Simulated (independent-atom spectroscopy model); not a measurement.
## Angle-resolved photoemission from 0.83 nm CeO₂ on SiO₂

Simulated: angle-resolved photoelectron peak ratio of a uniform film on a substrate, with effective attenuation lengths from TPP-2M inelastic mean free paths (nominal band gaps) corrected for elastic scattering by the single-scattering albedo, Dirac-Hartree-Slater cross sections, magic-angle geometry in the dipole approximation. Angles are from the surface normal. Film CeO₂ (6.99 g/cm³) on SiO₂ (2.2 g/cm³), photon energy 1486.7 eV, peaks Ce 3d5/2 (film) and Si 2s (substrate).

Attenuation lengths: 0.961 nm for the film peak in the film, 1.83 nm for the substrate peak in the film and 3.46 nm in the substrate.

The ratio is R = R∞·[1 − exp(−d/(L_f cos θ))]/exp(−d/(L_s cos θ)), with L_f and L_s the first two lengths and R∞ = 9.587 the ratio of the bulk signals, which holds the third.

```tsv
emission angle (°)	film/substrate ratio
0	8.73
10	8.88
20	9.35
30	10.2
40	11.7
45	12.9
50	14.4
55	16.5
```
